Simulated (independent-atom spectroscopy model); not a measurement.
YbCu₄Ag: ion backscattering

Material: YbCu₄Ag, density 9.955 g/cm³ (from a DFT-relaxed cell). Simulated ion backscattering from a thin film (Rutherford cross sections with L'Ecuyer screening, mean atomic weights, no energy loss or resonances); ideal resolution, and atoms about as light as the ion give no peak.

Conditions: 2 MeV ⁴He ions, scattering angle 170°.

```tsv
energy (keV)	assignment	relative intensity	kinematic factor	cross section (b/sr)
1557	Cu	68.9	0.7785	1.09
1726	Ag	45.3	0.8630	2.87
1825	Yb	100.0	0.9123	6.35
```

Q: How do the shares of the listed intensity compare with the atomic fractions?

A: Yb: 46.7 % of the intensity, 16.7 % of the atoms; Cu: 32.2 % of the intensity, 66.7 % of the atoms; Ag: 21.1 % of the intensity, 16.7 % of the atoms. The Rutherford cross section grows roughly as Z².
